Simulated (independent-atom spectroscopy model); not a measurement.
**K₂MgF₄: ion backscattering**

Material: K₂MgF₄, density 2.891 g/cm³ (from a DFT-relaxed cell). Simulated ion backscattering from a thin film (Rutherford cross sections with L'Ecuyer screening, mean atomic weights, no energy loss or resonances); ideal resolution, and atoms about as light as the ion give no peak.

Conditions: 2.3 MeV ⁴He ions, scattering angle 165°.

| energy (keV) | assignment | relative intensity | kinematic factor | cross section (b/sr) |
| --- | --- | --- | --- | --- |
| 992 | F | 42.0 | 0.4312 | 0.0752 |
| 1196 | Mg | 19.3 | 0.5202 | 0.138 |
| 1536 | K | 100.0 | 0.6677 | 0.358 |
